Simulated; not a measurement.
W:
```
CELL_PARAMETERS angstrom
      2.75237     0.00000     0.00000
     -1.37618     2.38362     0.00000
      0.00000     0.00000     4.88917
ATOMIC_POSITIONS crystal
  W  0.33333 0.66667 0.75000
  W  0.66667 0.33333 0.25000
```

Relaxed with PBEsol. Special points in fractions of this cell's reciprocal vectors: Γ (0.000, 0.000, 0.000); M (0.500, 0.000, 0.000); K (0.333, 0.333, 0.000); A (0.000, 0.000, 0.500); L (0.500, 0.000, 0.500); H (0.333, 0.333, 0.500).

List the band energies nearest the Fermi level at these points for PBEsol (plane waves, PAW).

In eV from the Fermi level; about four levels below and three above (degenerate sets whole), none deeper than 8.9 eV; … stands for higher levels left out; points with the same levels are listed once.

```csv
k,below,above
Γ,-1.73 -0.48 -0.48 -0.20,0.12 0.12 2.02 2.02
M,-1.31 -0.88 -0.37 -0.23,4.85 5.85 6.18
K,-2.85 -2.85 -2.41 -1.57 -1.57,0.34 3.26 3.33 3.33
A,-0.44 -0.44 -0.44 -0.44,…
L,-5.55 -5.55 -3.56 -3.56,1.34 1.34 1.69 1.69
H,-2.92 -2.92 -1.36 -1.36,0.64 0.64 4.50 4.50
```

Space group P6_3/mmc (hcp (Mg type)). The start of the workflow was typed in or built on a structure type; the Crystallography Open Database copy checked does not list it. It is not the phase usual at ambient conditions (space group No. 229). The PBEsol relaxation kept the symmetry of its start; of distortions, only those at the zone centre were tested. The run is not spin-polarised. Scalar-relativistic: spin–orbit coupling is off unless named, which matters more the heavier the elements.

Potentials: the earlier of the program's two PAW sets. The files were generated under PBE; for other functionals the program regenerates the frozen cores, and for LDA and PBEsol the local potential too.
